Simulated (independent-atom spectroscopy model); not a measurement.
## GaN: microprobe k-ratios

Material: GaN, density 6.15 g/cm³ (nominal value). k-ratios are calculated against notional pure-element standards by Monte Carlo with 8000 tracks; absorption is included, secondary fluorescence is not, and H to Be give no line. Absorption of lines under 1 keV comes from tables that are poor there, so their k-ratios are uncertain by tens of per cent; lines near an edge of the matrix are ill-defined too.

Beam 20 keV at normal incidence, take-off angle 40°.

```
 line  mass share (%)  k-ratio  k / mass fraction  escaping fraction  mean depth (nm)
Ga Kα            83.3    0.784               0.94               0.99              320
 N Kα            16.7   0.0458               0.27               0.10              510
```

Run: 0.83 s of CPU time on 1 thread of Intel(R) Xeon(R) Processor @ 2.60GHz (shared host), peak memory 0.87 GiB. The time includes the standards where they had not yet been cached.
